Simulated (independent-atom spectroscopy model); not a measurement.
**Y₃Ga₈Rh₃: ion backscattering**

Material: Y₃Ga₈Rh₃, density 7.32 g/cm³ (from a DFT-relaxed cell). Simulated ion backscattering from a thin film (Rutherford cross sections with L'Ecuyer screening, mean atomic weights, no energy loss or resonances); ideal resolution, and atoms about as light as the ion give no peak.

Conditions: 1 MeV ⁴He ions, scattering angle 160°.

| energy (keV) | assignment | relative intensity | kinematic factor | cross section (b/sr) |
| --- | --- | --- | --- | --- |
| 800 | Ga | 100.0 | 0.8001 | 5.21 |
| 840 | Y | 59.3 | 0.8396 | 8.24 |
| 860 | Rh | 78.8 | 0.8599 | 10.9 |
